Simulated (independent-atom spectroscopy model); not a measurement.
X-ray reflectivity of GaAs / Hf / SiO₂

Model calculation of the specular X-ray reflectivity by Parratt recursion with Névot-Croce roughness and Henke factors; no beam divergence or background; θ is the grazing angle of incidence, not 2θ. Photon energy 10000 eV; layers from the top.

| layer | density (g/cm³) | thickness (nm) | roughness of its top (nm) |
| --- | --- | --- | --- |
| GaAs | 4.69 | 12.2 | 0.56 |
| Hf | 13.05 | 6.59 | 0.59 |
| SiO₂ | 2.2 | substrate | 0.6 |

```tsv
θ (°)	log₁₀ R
0.09	-0.01
0.13	-0.01
0.17	-0.02
0.21	-0.04
0.25	-0.11
0.29	-0.41
0.33	-0.64
0.37	-0.57
0.41	-0.73
0.45	-1.16
0.49	-1.74
0.53	-1.86
0.57	-2.00
0.61	-2.54
0.65	-3.05
0.69	-2.61
0.73	-2.60
0.77	-2.92
0.81	-3.02
0.85	-2.72
0.89	-2.63
0.93	-2.80
0.97	-3.26
1.01	-4.07
1.05	-4.05
1.09	-3.97
1.13	-4.47
1.17	-4.74
1.21	-4.02
1.25	-3.84
1.29	-3.99
1.33	-4.36
1.37	-4.44
1.41	-4.19
1.45	-4.16
1.49	-4.38
1.53	-4.95
1.57	-6.50
1.61	-5.71
1.65	-5.64
1.69	-6.65
1.73	-5.91
1.77	-5.29
1.81	-5.17
1.85	-5.34
1.89	-5.77
1.93	-6.01
1.97	-5.76
2.01	-5.70
2.05	-5.93
```

The reflectivity stays below one half from 0.29° on. Away from its ends the grid shows 9 minima deeper than 0.02 in log₁₀ R, and log₁₀ R is -5.9 at 2.05°.
